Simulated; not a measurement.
The relaxed structure here is a generated cell of Ge: the first start was made by a random draw of sites in a space group, and the end was not matched to a known phase here, so it may be hypothetical. Known forms of Ge include space group No. 227.

The end point of a relaxation of Ge. Calculation: r2SCAN (plane waves to 500 eV, PAW, scalar-relativistic).

```cif
data_Ge4
_chemical_formula_sum 'Ge4'
_space_group_name_H-M_alt 'P 1'
_space_group_IT_number 1
_cell_length_a 5.01128
_cell_length_b 5.01128
_cell_length_c 5.01128
_cell_angle_alpha 90.000
_cell_angle_beta 90.000
_cell_angle_gamma 90.000
loop_
_space_group_symop_operation_xyz
  'x, y, z'
loop_
_atom_site_label
_atom_site_type_symbol
_atom_site_fract_x
_atom_site_fract_y
_atom_site_fract_z
_atom_site_occupancy
Ge1 Ge 0.50000 0.00000 0.00000 1
Ge2 Ge 0.00000 0.50000 0.00000 1
Ge3 Ge 0.00000 0.00000 0.50000 1
Ge4 Ge 0.00000 0.00000 0.00000 1
```

Task: Find the space group and the Wyckoff positions (tolerance 0.01 Å).

Result: Space group Pm-3m (No. 221); a = b = c = 5.011 Å, α = β = γ = 90.00°

| atom | site | symmetry | x | y | z |
|---|---|---|---|---|---|
| Ge | 3d | 4/mm.m | 0.0000 | 0.0000 | 0.5000 |
| Ge | 1a | m-3m | 0.0000 | 0.0000 | 0.0000 |

Task: Give the shortest distances between elements (the closest pairs, up to four, under 3.6 Å).

Result: Ge–Ge 2.51 Å.

```json
{
 "volume_per_atom": "31.46 Å³",
 "density": "3.83 g/cm³",
 "band_gap": "zero (metallic)",
 "Density of states at the Fermi level": "about 0.78 states/eV/atom (0.05 eV Fermi–Dirac broadening, 9×9×9 k-mesh)"
}
```

The calculation was run without spin polarisation, so magnetic order was not tested.

The run could not lose the symmetry of its start: the end is stationary, and may be a saddle point rather than a minimum.

All atoms sit on sites fixed by symmetry, so only the cell could relax.
